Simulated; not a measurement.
MgSe (rock salt)

```
MgSe
1.0
    0.00000     5.50839     5.50839
    2.75420     0.00000     2.75420
    2.75420     2.75420     0.00000
Se Mg
2 2
Direct
  0.00000   0.00000   0.00000
  0.50000   0.00000   0.00000
  0.25000   0.50000   0.50000
  0.75000   0.50000   0.50000
```

A phonon eigenvector at L = (0.5, 0.0, 0.0) is frozen into this cell: atom i moves by Q times the vector below, so Q is the largest atomic displacement, in Å. The cell is held. It is one choice among 2 degenerate patterns. (q is in reciprocal vectors of the primitive cell; the cell shown is doubled to hold the pattern.)

```csv
atom,x,y,z
Se1,-0.285,0.520,-0.805
Se2,0.285,-0.520,0.805
```

Atoms not listed stay in place.

All values below come from PBE (plane waves to 420 eV, PAW, scalar-relativistic). k mesh 5×10×10 (Γ-centred), Fermi-Dirac smearing 0.05 eV. MgSe was relaxed with its symmetry unable to fall.

```tsv
Q (Å)	−dE/dQ from forces (eV/Å)
-0.280	1.719
-0.233	1.369
-0.187	1.049
-0.140	0.756
-0.093	0.489
-0.047	0.239
0.000	0.000
0.047	-0.239
0.093	-0.489
0.140	-0.756
0.187	-1.049
0.233	-1.369
0.280	-1.719
```

**Question.** What harmonic wavenumber does the curvature at Q = 0 give?

**Answer.** 94 cm⁻¹. E″ = 5.09 eV/Å², M = Σ mᵢ|uᵢ|² = 157.9 u, ν̃ = 521.5·√(|E″|/M).

(For displaced atoms, the force is minus the slope of the energy, and its curvature is a force constant, which sets phonon frequencies.)
